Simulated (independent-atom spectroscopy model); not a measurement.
**Electron backscattering and penetration of CaNdTiMnO₆**

Material: CaNdTiMnO₆, density 5.354 g/cm³ (from a DFT-relaxed cell). Monte Carlo simulation with 6000 electron tracks, free-atom Dirac elastic cross sections and the Joy-Luo stopping power; no straggling, secondaries or channelling.

Beam tilt 45° from the normal.

```
beam (keV)  backscatter coefficient  mean exit energy / beam energy  depth holding 99 % of tracks (nm)  median deposition depth (nm)  radius holding 90 % of exits (nm)
         7                     0.38                            0.71                                280                            80                                170
        30                     0.40                            0.74                               3100                           900                               2000
        50                     0.41                            0.74                               7500                          2100                               4700
```

Run: 2.4 s of CPU time on 1 thread of Intel(R) Xeon(R) Processor @ 2.60GHz (shared host), peak memory 0.87 GiB.
